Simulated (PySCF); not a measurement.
## Data sheet of H2ClSb (SMILES [Cl][SbH2])

**Molecular properties.** Dipole moment: 2.40 D (PBE0/def2-TZVPD, PySCF) [1]. Dipole moment: 2.35 D (r2SCAN/def2-TZVPD, PySCF) [1]. Highest occupied level: -7.72 eV (PBE0/def2-TZVPD, PySCF) [1]. Highest occupied level: -6.89 eV (r2SCAN/def2-TZVPD, PySCF) [1]. Mean static polarisability: 58.4 bohr³ (PBE0/def2-TZVPD, PySCF) [1]. Mean static polarisability: 58.2 bohr³ (r2SCAN/def2-TZVPD, PySCF) [1]. Orbital gap: 5.94 eV (PBE0/def2-TZVPD, PySCF) [1]. Orbital gap: 4.55 eV (r2SCAN/def2-TZVPD, PySCF) [1].

[1] gas phase, geometry PBE0-D3(BJ)/def2-TZVP.

Read each number with its level of theory.
